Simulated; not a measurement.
RbCrCl₃: stable or not

The structure comes from a generated guess, relaxed at this level; another structure or a mixture of phases may lie lower.

The calculation used DFT PBE, scalar-relativistic, plane waves, PAW. Cutoff 420 eV, Γ-centred 8×8×8 mesh (5-atom cell), Gaussian smearing of 0.10 eV, collinear spin.

```
CELL_PARAMETERS angstrom
5.01199 0.00000 0.00000
0.00000 5.01199 0.00000
0.00000 0.00000 5.01199
ATOMIC_POSITIONS crystal
Rb 0.50000 0.50000 0.50000
Cr 0.00000 0.00000 0.00000
Cl 0.50000 0.00000 0.00000
Cl 0.00000 0.50000 0.00000
Cl 0.00000 0.00000 0.50000
```

Energies over the elements count from the elements' standard structures at the same level (Cl₂ as a molecule), with no fitted energy shifts.

Task: These tests were run: energy against the elements; random kick, then relaxation without symmetry; phonons at Γ; elastic tensor. What do they show?

Result:

```csv
test,result
energy against the elements,−1.42 eV/atom
"random kick, then relaxation without symmetry",returns
phonons at Γ,lowest optical mode 65 cm⁻¹
elastic tensor,least eigenvalue 18 GPa
```

It fails none of these tests outright. Whether a mixture of other phases lies lower isn't tested here. Phonons away from Γ weren't computed. 

No Hubbard U is applied to the open shell of Cr. The magnetic state reached may not be the lowest. The kick test ran on a coarse mesh. The run for the phonons used an 8×8×8 k mesh and Gaussian smearing of 0.20 eV. The run for the elastic tensor used an 8×8×8 k mesh and Gaussian smearing of 0.20 eV. The cell carries site moments Cr 3.5 μB.

Wall time of the runs, where recorded: PBE single point (5 atoms), 0.76 s; PBE cell relaxation (5 atoms), 3.6 s; PBE elastic-constant run (5 atoms), 20 s; PBE phonon run, 33 s. They ran on 4 threads of AMD EPYC 9R45 (Zen 5). Launch command: `dft run input.yaml --threads 4 --pin off --max-ram 8192MiB --backend cpu --events-out ev --progress --plain --runs-dir out`. The times give a sense of scale, and aren't a controlled comparison. The hosts were shared, and the program was a development build.
